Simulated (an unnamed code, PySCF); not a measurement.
**Question.** A design asks for mean static polarisability 10 to 14 bohr³ (HF/def2-TZVPD, PySCF); atomisation energy De 240 to 380 kcal/mol (CCSD(T)/CBS(def2-TZVPPD,def2-QZVPPD), the unnamed code); orbital gap 6.8 to 9.2 eV (PBE/def2-TZVPD, PySCF). Which of the computed substances qualify?

**Answer.** This is not unique; one that fits is 

```csv
substance,mean static polarisability,atomisation energy De,orbital gap,conditions
BeF2 (SMILES [F][Be][F]),11.3 bohr³,305.6 kcal/mol,8.32 eV,"gas phase, geometry r2SCAN-D4/def2-TZVP; geometry B3LYP-D3(BJ)/def2-TZVP (unnamed code). Frozen core, no spin-orbit coupling"
```

Stability and synthesis are not judged here.
